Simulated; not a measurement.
ZrO2:
```xyz
12
Lattice="5.1276 0.0000 0.0000 0.0000 5.2116 0.0000 -0.8832 0.0000 5.2214" Properties=species:S:1:pos:R:3 pbc="T T T"
Zr     3.0083     4.9860     4.1275
Zr     1.2361     0.2256     1.0939
Zr     0.7945     2.3802     3.7046
Zr     3.4499     2.8313     1.5168
O     -0.3838     0.8518     4.3927
O      4.6282     4.3598     0.8288
O      4.1866     3.4575     3.4395
O      0.0578     1.7540     1.7820
O      2.8091     1.3431     0.1071
O      1.4353     3.8684     5.1143
O      1.8769     3.9489     2.5036
O      2.3675     1.2626     2.7178
```

Relaxed with PBEsol.

Question: Give the optical modes at the zone centre with their infrared activity from DFPT, PBEsol in a plane-wave PAW code.

Answer: Transverse frequencies, without the LO–TO term; a row sums one degenerate level.

```csv
ω (cm⁻¹),degeneracy,IR ((D/Å)²/amu),activity,symmetry
107,1,0.00,IR-inactive,Ag
168,1,0.00,IR-inactive,Bg
174,1,0.00,IR-inactive,Ag
175,1,0.07,IR,Au
183,1,0.00,IR-inactive,Ag
219,1,17.24,IR,Bu
220,1,0.00,IR-inactive,Bg
238,1,0.01,IR,Au
249,1,19.38,IR,Au
296,1,3.11,IR,Bu
307,1,0.00,IR-inactive,Ag
309,1,71.77,IR,Bu
313,1,0.00,IR-inactive,Bg
324,1,0.00,IR-inactive,Bg
338,1,0.00,IR-inactive,Ag
341,1,30.31,IR,Au
349,1,55.14,IR,Bu
375,1,0.00,IR-inactive,Ag
377,1,0.00,IR-inactive,Bg
390,1,52.15,IR,Au
404,1,30.31,IR,Bu
459,1,0.00,IR-inactive,Ag
468,1,18.53,IR,Au
475,1,30.88,IR,Bu
480,1,0.00,IR-inactive,Bg
525,1,0.00,IR-inactive,Bg
536,1,0.00,IR-inactive,Ag
561,1,14.45,IR,Au
592,1,0.00,IR-inactive,Bg
618,1,0.00,IR-inactive,Ag
626,1,0.12,IR,Au
703,1,18.16,IR,Bu
736,1,0.00,IR-inactive,Bg
```

Question: How high does the top mode go among those that the LO–TO term moves?

Answer: 794 cm⁻¹ for q along x, 743 cm⁻¹ for q along y, 707 cm⁻¹ for q along z.

Space group P2_1/c. The cell was relaxed with PBEsol under the symmetry of its start; phonons on a q-mesh show no instability. The run is not spin-polarised.

Potentials: the earlier of the program's two PAW sets. The files were generated under PBE; for other functionals the program regenerates the frozen cores, and for LDA and PBEsol the local potential too.
